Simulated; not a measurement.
Starting cell, ZrIr3 (Cu3Au type):

```yaml
crystal:
  lattice:
    - [7.82139, 0.00000, 0.00000]
    - [3.91070, 3.91070, 0.00000]
    - [3.91070, 0.00000, 3.91070]
  atoms:
    - { symbol: Zr, position: [0.00000, 0.00000, 0.00000] }
    - { symbol: Zr, position: [0.50000, 0.00000, 0.00000] }
    - { symbol: Ir, position: [0.00000, 0.50000, 0.00000] }
    - { symbol: Ir, position: [0.50000, 0.50000, 0.00000] }
    - { symbol: Ir, position: [0.50000, 0.50000, 0.50000] }
    - { symbol: Ir, position: [0.00000, 0.50000, 0.50000] }
    - { symbol: Ir, position: [0.00000, 0.00000, 0.50000] }
    - { symbol: Ir, position: [0.50000, 0.00000, 0.50000] }
```

The atoms are displaced by Q × the pattern below (from a DFPT mode at R = (0.5, 0.5, 0.5), largest move 1; Q in Å), at fixed cell. It is one choice among 3 degenerate patterns. (q is in reciprocal vectors of the primitive cell; the cell shown is doubled to hold the pattern.)

| atom | x | y | z |
|---|---|---|---|
| Zr1 | 0.000 | 0.000 | 1.000 |
| Zr2 | 0.000 | 0.000 | -1.000 |
| Ir5 | 0.000 | -0.368 | 0.000 |
| Ir6 | 0.000 | 0.368 | 0.000 |
| Ir7 | -0.368 | 0.000 | 0.000 |
| Ir8 | 0.368 | 0.000 | 0.000 |

Atoms not listed stay in place.

Level of theory: LDA (plane waves to 420 eV, PAW, scalar-relativistic). k mesh 12×12×12 (Γ-centred), Fermi-Dirac smearing 0.05 eV. E stands for the smeared free energy. With partly filled bands, energies and forces of such displacements shift with the k mesh and the smearing. Spin-orbit coupling is left out, though Ir is heavy. ZrIr3 is run without spin polarisation. ZrIr3 was relaxed with its symmetry unable to fall. ΔE is measured from the undisplaced structure.

| Q (Å) | −dE/dQ from forces (eV/Å) | ΔE (meV/cell) |
|---|---|---|
| -0.180 | 10.375 | 885 |
| -0.150 | 8.374 | 604 |
| -0.120 | 6.518 | … |
| -0.090 | 4.782 | … |
| -0.060 | 3.136 | … |
| -0.030 | 1.552 | … |
| 0.000 | 0.000 | 0 |
| 0.030 | -1.552 | … |
| 0.060 | -3.136 | … |
| 0.090 | -4.782 | … |
| 0.120 | -6.518 | … |
| 0.150 | -8.374 | 604 |
| 0.180 | -10.375 | 885 |

Question: Complete the blanks.

Answer: 
- -0.120, ΔE (meV/cell): 381
- -0.090, ΔE (meV/cell): 212
- -0.060, ΔE (meV/cell): 93
- -0.030, ΔE (meV/cell): 23
- 0.030, ΔE (meV/cell): 23
- 0.060, ΔE (meV/cell): 93
- 0.090, ΔE (meV/cell): 212
- 0.120, ΔE (meV/cell): 381

(For displaced atoms, the force is minus the slope of the energy, and its curvature is a force constant, which sets phonon frequencies.)
